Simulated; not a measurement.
With PBE in a plane-wave PAW code, OsN₃ in the ReO3 type structure (Pm-3m) relaxes to a = 3.816 Å. Os has 6 nearest neighbours from 1.91 Å (octahedral); N has 2 nearest neighbours from 1.91 Å (linear). Its formation energy from the elements is 1.37 eV/atom, with no fitted shifts.

Electronic character: metallic (no gap). The magnetic state found is non-magnetic (starting moments vanished).

The bulk modulus is 223 GPa.

The start of the workflow was typed in or built on a structure type; neither database checked (COD, Materials Project) lists it. Its standing as an ambient phase is unchecked. The PBE relaxation kept the symmetry of its start; its stability against distortions is not shown here. The workflow began spin-polarised and lost its moments. The cell computed holds one magnetic atom, so no antiferromagnetic order was within reach. Its formation energy is positive at this level, so the cell may be metastable or incomplete. The references are the lowest solids computed at this level, not always the standard phases (solids in place of the gases). Spin–orbit coupling is left out wherever it is not named.

Potentials: the later of the program's two PAW sets.
